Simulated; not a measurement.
## Compressing AlAg

The calculation used an electronic-structure code, DFT PBEsol, scalar-relativistic, plane waves, PAW. Settings: 420 eV cutoff, 18×18×18 k-mesh, Gaussian smearing of 0.10 eV, no spin polarisation.

Starting point, cell and atoms relaxed:

```
CELL_PARAMETERS angstrom
1.45856 0.84210 8.85115
-1.45856 0.84210 8.85115
0.00000 -1.68420 8.85115
ATOMIC_POSITIONS crystal
Al 0.37554 0.37554 0.37554
Al 0.62446 0.62446 0.62446
Ag 0.87749 0.87749 0.87749
Ag 0.12251 0.12251 0.12251
```

Cell and atoms are relaxed at each pressure within the symmetry of the start, at zero temperature, so transitions that lower the symmetry aren't seen. The k-mesh given is that at zero pressure and may differ at others. a, b and c are the lengths of the cell vectors above.

| P (GPa) | V (Å³/atom) | V/V0 | a (Å) | b (Å) | c (Å) |
| --- | --- | --- | --- | --- | --- |
| -1 | 16.47 | 1.010 | 9.034 | 9.034 | 9.034 |
| 0 | 16.31 | 1.000 | 9.010 | 9.010 | 9.010 |
| 1 | 16.15 | 0.991 | 8.987 | 8.987 | 8.987 |
| 4 | 15.74 | 0.965 | 8.925 | 8.925 | 8.925 |
| 12 | 14.87 | 0.912 | 8.787 | 8.787 | 8.787 |
| 25 | 13.88 | 0.851 | 8.615 | 8.615 | 8.615 |
| 50 | 12.62 | 0.774 | 8.371 | 8.371 | 8.371 |
| 90 | 11.39 | 0.698 | 8.105 | 8.105 | 8.105 |

Q: What bulk modulus and pressure derivative fit these points?

A: A third-order Birch–Murnaghan fit gives B0 = 105 GPa and B0' = 4.8.

Run times: 8 of the runs behind this (inputs of 4 atoms) needed 66 s to 4.5 min of wall time each (median 1.7 min), on one thread of Intel Xeon 6975P-C (Granite Rapids) or Intel Xeon Platinum 8375C (Ice Lake). Of these: PBEsol cell relaxation, 4.5 min. The hosts were shared with other jobs. The program was a development build.
